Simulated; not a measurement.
A: Ca$_{3}$SnH$_{2}$ (space group Cmcm), a = 8.848 Å, b = 11.362 Å, c = 5.235 Å, α = 90.00°, β = 90.00°, γ = 90.00°
B: Sr(AlTe$_{2}$)$_{2}$ (space group I422), a = b = 8.401 Å, c = 6.716 Å, α = β = γ = 90.00°
C: LiNbO2 (space group P6_3/mmc), a = 2.9033 Å, b = 2.9033 Å, c = 10.4355 Å, α = 90.00°, β = 90.00°, γ = 120.00°

Scan: energy against volume (even scaling of the relaxed cell, symmetry kept). One method and one kind of scan serve all of them; meshes and ranges differ. All were relaxed with their symmetry unable to fall. LiNbO2 is run without spin polarisation and with no Hubbard U. Spin-orbit coupling is left out. This structure of Sr(AlTe2)2 comes from the Materials Project and wasn't matched to a measured cell, so whether it has been observed is unchecked.

### Question
Order them by bulk modulus at fixed cell shape (fitted) (highest first) at the level r2SCAN (plane waves to 500 eV, PAW, scalar-relativistic).

### Answer
C (175 GPa), A (39.3 GPa), B (27.3 GPa)

(Under strain, the slope of the energy per volume gives the stress and its curvature an elastic modulus.)
